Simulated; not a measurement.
Al₂Cu (space group Fm-3m)

```xyz
3
Lattice="0.0000 2.8673 2.8673 2.8673 0.0000 2.8673 2.8673 2.8673 0.0000" Properties=species:S:1:pos:R:3 pbc="T T T"
Al     1.4336     1.4336     1.4336
Al     4.3009     4.3009     4.3009
Cu     2.8673     2.8673     2.8673
```

Equation-of-state scan: isotropic scaling of the cell above, V₀ being its volume. Symmetry pins the atoms to their sites.

Computed with r2SCAN (plane waves to 500 eV, PAW, scalar-relativistic). k mesh 14×14×14 (Γ-centred), Fermi-Dirac smearing 0.05 eV. E stands for the smeared free energy. Stress and pressure are positive under compression. Al2Cu is run without spin polarisation. Al2Cu was relaxed with its symmetry unable to fall. The relaxation of Al2Cu began in I4/mmm and ended in this group. This structure of Al2Cu comes from the Materials Project and wasn't matched to a measured cell, so whether it has been observed is unchecked; the measured ambient cells at hand have space group No. 140. ΔE is measured from the relaxed starting cell. The last digit holds for this mesh only.

```
V (Å³/atom)  ΔE (meV/atom)
-----------  -------------
13.201               182.2
13.704               109.2
14.207                57.7
14.710                24.1
15.213                 5.6
15.715                 0.0
16.218                 5.1
16.721                19.3
17.224            withheld
17.727                69.3
18.230               102.7
```

Q: Fit a third-order Birch-Murnaghan form (E₀, V₀, B₀, B₀′ free) to the given rows and predict ΔE at V = 17.224.

A: Least squares on the 10 given rows: ΔE = E₀ + (9V₀B₀/16)·y²·[2 + (B₀′ − 4)y], y = (V₀/V)^(2/3) − 1, with V₀ = 15.715 Å³/atom, B₀ = 106.5 GPa (160.2 GPa = 1 eV/Å³; the term in eV is multiplied by 1000), B₀′ = 4.33, E₀ = 0.06 meV/atom; root-mean-square residual 0.08 meV/atom. At 17.224 the fit gives 41.0 meV/atom; the calculation gives 41.1 meV/atom, so the interpolation is off by -0.1 (-0.2 %). For the pressure the fit gives -8.0 GPa against the computed -8.0 GPa.

(A scan under strain: stresses follow from slopes of the energy per volume, elastic moduli from its curvatures.)
